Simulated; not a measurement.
In PBE (plane waves, PAW), SbO₂ in the monoclinic phase (C2/c; Sb on 4e, Sb on 4d, O on 8f, O on 8f) relaxes to a = 12.232 Å, b = 4.926 Å, c = 5.530 Å, β = 103.3°. Sb on 4d has 6 nearest neighbours from 2.00 Å (octahedral); O on 8f has 3 nearest neighbours from 2.04 Å (trigonal planar); O on 8f has 2 nearest neighbours from 2.00 Å (bent). Its formation energy from the elements is -1.29 eV/atom, with no fitted shifts.

The Kohn–Sham gap is 2.03 eV (indirect).

The workflow started from a Materials Project entry (that database holds measured and hypothetical structures alike); the Crystallography Open Database files this formula in space group No. 15, but the cells were not matched. Its standing as an ambient phase is unchecked. The PBE relaxation kept the symmetry of its start; whether a distortion lowers the energy is not shown. The references are the lowest solids computed at this level, not always the standard phases (solids in place of the gases). Scalar-relativistic: spin–orbit coupling is off unless named, which matters more the heavier the elements.

Potentials: the later of the program's two PAW sets.
